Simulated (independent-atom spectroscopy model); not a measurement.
# Photoelectron survey of Gd₂MgSe₄

Material: Gd₂MgSe₄, density 6.523 g/cm³ (from a DFT-relaxed cell). Peak areas are calculated for a homogeneous solid (computed cross sections, dipole angular factors, TPP-2M paths, tabulated binding energies of the elements, no chemical shifts). The TPP-2M gap parameter is set to 0, which shortens the paths if the solid is an insulator. At this photon energy non-dipole terms are ignored and TPP-2M is extrapolated. Listed are full shells bound by more than 14 eV, with kinetic energy above 150 eV and area above 1 % of the strongest (a doublet is listed only if both partners pass the cuts on binding and kinetic energy, and then whole if its stronger partner passes 1 %); Auger lines and the 2s levels of N, O and F are left out, and shallow levels are bands in real solids.

Input settings:

```yaml
task: "xps"
elements: ["Gd", "Mg", "Se"]
counts: [2, 1, 4]
density: 6.523   # g/cm^3
photon_energy: 9251.7   # eV
source_analyser_angle: 60   # deg
valence_electrons: 44
tpp_gap_parameter: 0.0   # eV
```

Conditions: photon energy 9251.7 eV, 60° between source and analyser.

Peaks as binding energy (eV) (assignment, relative intensity): 20.0 (Gd 5p, 2.7), 36.0 (Gd 5s, 1.4), 142.6 (Gd 4d, 7.8), 160.7 (Se 3p3/2, 5.6), 166.5 (Se 3p1/2, 3.1), 229.6 (Se 3s, 9.6), 271.0 (Gd 4p3/2, 11.7), 286.0 (Gd 4p1/2, 6.9), 378.6 (Gd 4s, 7.9), 1189.6 (Gd 3d5/2, 20.6), 1221.9 (Gd 3d3/2, 15.4), 1303.0 (Mg 1s, 4.7), 1433.9 (Se 2p3/2, 35.4), 1474.3 (Se 2p1/2, 19.6), 1544.0 (Gd 3p3/2, 47.8), 1652.0 (Se 2s, 53.2), 1688.0 (Gd 3p1/2, 27.6), 1881.0 (Gd 3s, 27.5), 7243.0 (Gd 2p3/2, 100.0), 7930.0 (Gd 2p1/2, 42.8), 8376.0 (Gd 2s, 20.4).

Q: How do the shares of the listed intensity compare with the atomic fractions?

A: Gd: 72.2 % of the intensity, 28.6 % of the atoms; Se: 26.8 % of the intensity, 57.1 % of the atoms; Mg: 1.0 % of the intensity, 14.3 % of the atoms. Subshell cross sections and mean free paths differ from peak to peak.
